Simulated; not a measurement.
## Vacancy hop by nudged elastic band: LaSi₂Ir₂

The command:

```bash
dft run input.yaml --threads 4 --pin off --max-ram 8192MiB --backend cpu --events-out ev --progress --plain --runs-dir out
```

The input file (plane waves):

```yaml
crystal:
  lattice:
    - [0.0, 8.169328, 0.0]
    - [8.169328, 0.0, 0.0]
    - [2.042332, 2.042332, -5.112315]
  atoms:
    - { symbol: Si, position: [0.18616403, 0.19003985, 0.24436138] }
    - { symbol: Si, position: [0.31079376, 0.3122863, 0.74705609] }
    - { symbol: Ir, position: [0.37230583, 0.12994906, 0.4995277] }
    - { symbol: Ir, position: [0.12782303, 0.37724989, 0.49843163] }
    - { symbol: Si, position: [0.18510239, 0.68350966, 0.25632327] }
    - { symbol: Si, position: [0.30925464, 0.80783895, 0.75648955] }
    - { symbol: Ir, position: [0.37573507, 0.62320673, 0.50430063] }
    - { symbol: Ir, position: [0.12537127, 0.8750618, 0.49596856] }
    - { symbol: La, position: [-0.00103258, 0.50015013, -0.0038106] }
    - { symbol: Si, position: [0.68836291, 0.18417222, 0.25483533] }
    - { symbol: Si, position: [0.81658797, 0.31404052, 0.74668276] }
    - { symbol: Ir, position: [0.8737422, 0.12222245, 0.50479409] }
    - { symbol: Ir, position: [0.6285489, 0.37727422, 0.49856552] }
    - { symbol: La, position: [0.49973589, -0.00038579, 0.00139514] }
    - { symbol: Si, position: [0.6817139, 0.68673813, 0.25404627] }
    - { symbol: Si, position: [0.80975195, 0.81007778, 0.75186577] }
    - { symbol: Ir, position: [0.87692751, 0.62844333, 0.495486] }
    - { symbol: Ir, position: [0.61815737, 0.87206753, 0.50635355] }
    - { symbol: La, position: [0.49935694, 0.50030043, -0.00106884] }
kpoints:
  mp_grid: { grid: [2, 2, 3] }
magnetization:
  spin_polarized: false
scf:
  occupations: { method: fermi_dirac, width: 0.05 }
hamiltonian:
  pseudopotentials: { kind: paw }
  xc: pbe
basis:
  ecutwfc: 420
neb:
  images: 3
  relax_end_points: true
  climbing: true
  f_tol: 0.1
  max_iterations: 40
  order_check: false
  final_atoms:
    - { symbol: Si, position: [0.18616403, 0.19003985, 0.24436138] }
    - { symbol: Si, position: [0.31079376, 0.3122863, 0.74705609] }
    - { symbol: Ir, position: [0.37230583, 0.12994906, 0.4995277] }
    - { symbol: Ir, position: [0.12782303, 0.37724989, 0.49843163] }
    - { symbol: Si, position: [0.18510239, 0.68350966, 0.25632327] }
    - { symbol: Si, position: [0.30925464, 0.80783895, 0.75648955] }
    - { symbol: Ir, position: [0.37573507, 0.62320673, 0.50430063] }
    - { symbol: Ir, position: [0.12537127, 0.8750618, 0.49596856] }
    - { symbol: La, position: [0.00035875, 0.00077132, -0.00075983] }
    - { symbol: Si, position: [0.68836291, 0.18417222, 0.25483533] }
    - { symbol: Si, position: [0.81658797, 0.31404052, 0.74668276] }
    - { symbol: Ir, position: [0.8737422, 0.12222245, 0.50479409] }
    - { symbol: Ir, position: [0.6285489, 0.37727422, 0.49856552] }
    - { symbol: La, position: [0.49973589, -0.00038579, 0.00139514] }
    - { symbol: Si, position: [0.6817139, 0.68673813, 0.25404627] }
    - { symbol: Si, position: [0.80975195, 0.81007778, 0.75186577] }
    - { symbol: Ir, position: [0.87692751, 0.62844333, 0.495486] }
    - { symbol: Ir, position: [0.61815737, 0.87206753, 0.50635355] }
    - { symbol: La, position: [0.49935694, 0.50030043, -0.00106884] }
```

Origin of the cell: a database entry, scaled a little.

The cell is 2×2×1 cells of LaSi2Ir2 with one La taken out; atom 9 (La) hops into the empty site, 4.07 Å away before the end points are relaxed. All atoms were shaken by about 0.02 Å first.

Output (shortened):

```
SCF iter   1: F=—  HF=-119335.696421 eV  Δρ=3.54e-3  dr2=3.65e-2  defer=9
SCF iter   2: F=—  HF=-119335.699045 eV  Δρ=1.46e-3  dr2=1.01e-2  defer=58
SCF iter   3: F=—  HF=-119335.697409 eV  Δρ=6.32e-4  dr2=2.23e-3  defer=58
SCF iter   4: F=—  HF=-119335.697046 eV  Δρ=1.63e-4  dr2=1.43e-4  defer=58
SCF iter   5: F=—  HF=-119335.697020 eV  Δρ=5.81e-5  dr2=3.01e-5  defer=58
SCF iter   6: F=—  HF=-119335.697538 eV  Δρ=2.01e-5  dr2=1.97e-6  defer=58
SCF iter   7: F=-119335.697538 eV  HF=-119335.697538 eV  Δρ=5.40e-6  dr2=9.89e-8
NEB iter   1: max|band force component| = 5.069e0 eV/Å  barrier→ = 8.5687 eV  barrier← = 8.5686 eV  Δτ_max = 0.2000 Å  (44 SCF iters)
NEB iter   2: max|band force component| = 1.339e0 eV/Å  barrier→ = 5.1822 eV  barrier← = 5.1821 eV  Δτ_max = 0.0903 Å  (27 SCF iters)
NEB iter   3: max|band force component| = 3.506e-1 eV/Å  barrier→ = 4.7841 eV  barrier← = 4.7840 eV  CI = image 2  Δτ_max = 0.0467 Å  (25 SCF iters)
NEB iter   4: max|band force component| = 9.019e-2 eV/Å  barrier→ = 4.7408 eV  barrier← = 4.7406 eV  CI = image 2  Δτ_max = 0.0220 Å  (24 SCF iters)
NEB iter   5: max|band force component| = 1.128e-1 eV/Å  barrier→ = 4.7349 eV  barrier← = 4.7348 eV  CI = image 2  Δτ_max = 0.0163 Å  (7 SCF iters)
NEB iter   6: max|band force component| = 5.146e-2 eV/Å  barrier→ = 4.7336 eV  barrier← = 4.7334 eV  CI = image 2  Δτ_max = 0.0000 Å  (20 SCF iters)
--- NEB band (5 images, 6 band iterations, 147 SCF iterations, 56 more in tests of the images' electronic states and relaxations of end points) ---
  forward barrier  = 4.733557 eV
  backward barrier = 4.733431 eV
  lagrangian_above_aufbau_ev (what the smearing adds, to first order; not taken off the barriers): saddle image -0.023301 eV, end points -0.030706 and -0.030790 eV
  climbing image's point = of an order that was not read
  energies are F+E_penalty+E_count in eV, relative to image 0
  image     s (Å)  Δ vs image 0  max|band force component| (eV/Å)
      0    0.0000      0.000000                                 —
      1    1.1002      2.389602                          5.144e-2
  *   2    2.2006      4.733557                          2.881e-2
      3    3.3003      2.391834                          5.146e-2
      4    4.4000      0.000126                                 —
```

The converged band:

```csv
image,path over all atoms (Å),ΔF (eV),La x,y,z (Å)
0,0.00,0.000,4.08,-0.01,0.00
1,1.10,2.390,3.13,-0.01,0.01
2,2.20,4.734,2.04,-0.01,0.00
3,3.30,2.392,0.96,0.00,-0.01
4,4.40,0.000,0.00,0.00,0.00
```

Highest image (2), forces in eV/Å:

```xyz
19
Lattice="0.000 8.169 0.000 8.169 0.000 0.000 2.042 2.042 -5.112" Properties=species:S:1:pos:R:3:forces:R:3 pbc="T T T" image=2
Si    1.975    2.243   -1.493    0.008    0.001    0.010
Si    4.185    4.339   -3.709   -0.029    0.003   -0.018
Ir    2.046    4.071   -2.822   -0.015    0.009    0.002
Ir    4.115    2.009   -2.376    0.015   -0.002    0.022
Si    6.196    1.985   -1.235    0.007    0.002   -0.006
Si    8.096    4.020   -3.925   -0.003    0.005    0.004
Ir    6.148    4.083   -2.494   -0.009    0.003   -0.001
Ir    8.136    2.044   -2.629    0.005   -0.016    0.006
La    2.041   -0.005   -0.004    0.000    0.000    0.000
Si    1.940    5.863   -1.410    0.029   -0.003    0.019
Si    4.150    7.958   -3.627   -0.008   -0.001   -0.010
Ir    2.010    8.192   -2.743   -0.015    0.002   -0.022
Ir    4.079    6.131   -2.297    0.015   -0.009   -0.002
La   -0.023    4.108    0.009   -0.004    0.001    0.000
Si    6.199    6.182   -1.194    0.003   -0.005   -0.004
Si    8.099    8.216   -3.884   -0.007   -0.002    0.006
Ir    6.159    8.157   -2.490   -0.005    0.016   -0.006
Ir    8.147    6.118   -2.626    0.009   -0.003    0.001
La    4.106    4.051   -0.016    0.004   -0.001    0.000
```

Barrier of this path: 4.73 eV forwards, 4.73 eV backwards, after 6 band iterations.

Caveats: no moments, though an odd count or open d shells may carry them; no spin-orbit coupling, though heavy elements are present; the k mesh is coarse if the cell is a metal; a small cell with a neutral vacancy and no spin, whose shape can make like sites unlike; the cell is held at a rescaled volume, and strain moves barriers; the hop was drawn among near neighbours and need not be the easiest path; few images and a loose tolerance, and neither the top nor the ends were tested for their order.

The run took 3 min on 4 threads of Intel(R) Xeon(R) Platinum 8375C CPU @ 2.90GHz (Ice Lake), with other jobs on the host, peak memory 1.9 GiB, from the program's own first density.
